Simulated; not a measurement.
Calculated electric field gradients for Sr3Co3N5

The cell is a computed structure from the Materials Project (it need not be an observed phase).

Space group P-1 (No. 2); a = 5.6262, b = 7.5273, c = 8.4267 Å, α = 110.68°, β = 103.92°, γ = 99.66°.

| site | Wyckoff | site symmetry | x | y | z |
| --- | --- | --- | --- | --- | --- |
| Sr1 | 2i | 1 | 0.7720 | 0.4270 | 0.5961 |
| Sr3 | 2i | 1 | 0.6665 | 0.8550 | 0.8854 |
| Sr5 | 2i | 1 | 0.6984 | 0.6859 | 0.2286 |
| Co7 | 2i | 1 | 0.9059 | 0.3227 | 0.9863 |
| Co9 | 2i | 1 | 0.6758 | 0.9767 | 0.5881 |
| Co11 | 2i | 1 | 0.0832 | 0.8777 | 0.6972 |
| N13 | 2i | 1 | 0.9346 | 0.0974 | 0.8093 |
| N15 | 2i | 1 | 0.7320 | 0.7272 | 0.5540 |
| N17 | 2i | 1 | 0.7587 | 0.5055 | 0.9123 |
| N19 | 2i | 1 | 0.3359 | 0.9524 | 0.6054 |
| N21 | 2i | 1 | 0.1814 | 0.7490 | 0.8436 |

One atom of each set is listed.

Method: Kohn–Sham DFT, r2SCAN, plane waves and PAW, scalar-relativistic, collinear spin, 500 eV cutoff, Γ-centred 6×5×5 k-points, Fermi–Dirac smearing 0.05 eV. Start moments as typed (μB): 4 on each Co, none on the rest. The program fits them to the shells of the files, so those used differ somewhat.

C_Q = eQV_zz/h, which is 24.18 MHz for Q = 1 b and V_zz = 10²¹ V/m²; η = (V_xx − V_yy)/V_zz. ν_Q = 3|C_Q|/[2I(2I − 1)].

Sr-87: I = 9/2, Q = 305.0 mb; 59Co: I = 7/2, Q = 420.0 mb; 14N: I = 1, Q = 20.44 mb. Nuclear quadrupole moments: year-2017 set (Pyykkö).

```csv
site,atoms,first shell,C_Q (MHz),η,ν_Q (MHz)
Sr1,2,5 N at 2.45–2.79 Å,-74.0,0.70,3.08
Sr3,2,"8 N at 2.53–3.20 Å; also 6 Co at 2.96–3.35 Å, 3 Sr at 3.48–3.53 Å",-39.2,0.67,1.63
Sr5,2,5 N at 2.49–2.66 Å,94.1,0.18,3.92
Co7,2,4 N at 1.84–1.93 Å,28.3,0.98,2.02
Co9,2,4 N at 1.86–1.94 Å,-25.0,0.44,1.78
Co11,2,4 N at 1.86–2.02 Å,16.3,0.81,1.16
N13,2,3 Co at 1.86–2.02 Å; also 3 Sr at 2.53–2.84 Å,-1.37,0.84,2.06
N15,2,"2 Co at 1.89–1.94 Å, 1 Sr at 2.45 Å; also 3 Sr at 2.60–2.75 Å",-1.10,0.74,1.65
N17,2,"2 Co at 1.89–1.93 Å, angle 86°; also 4 Sr at 2.49–2.84 Å",-1.55,0.89,2.32
N19,2,3 Co at 1.87–1.94 Å; also 3 Sr at 2.63–3.02 Å,0.668,0.22,1.00
N21,2,"2 Co at 1.84–1.86 Å, angle 141°; also 5 Sr at 2.61–3.33 Å",-0.801,0.61,1.20
```

The largest force is 0.5 eV/Å, so the atoms aren't at the calculated equilibrium and relaxing them would move these values. The moments were started parallel, and the run ended with some of them reversed. Runs of this kind can end above the lowest electronic state. The program didn't check the stability of this electronic state in full, so a lower one may lie near. With no gap above 0.1 eV, as in a metal, the gradients can converge slowly in k. Without spin–orbit coupling (the program notes it for Sr) the gradients can shift by some per cent, and by up to a factor of two, as the program warns. Semilocal functionals can leave a metal where correlation in the d or f shell opens a gap in the real compound, and that would change the values at and beside Co. With these PAW files V_zz is typically within 2 to 3 % of all-electron values, but misses above 10 % occur on Co. The run lost part of its start moments, as the program notes; a state with other moments may lie lower. The magnetic order is the one that the run reached from its start moments, not necessarily the measured one; the program found signs of a lower order. Where η is near 1 the sign of V_zz means little.

The run behind this (22 atoms in its input) took 41 min on 2 threads of Arm Neoverse V1, with a peak memory of 4.3 GiB. Command: `dft run input.yaml --threads 2 --pin off --max-ram 5120MiB --backend cpu --events-out ev --progress --plain --runs-dir out`. The host was shared, so the time is rough. The program was a development build.
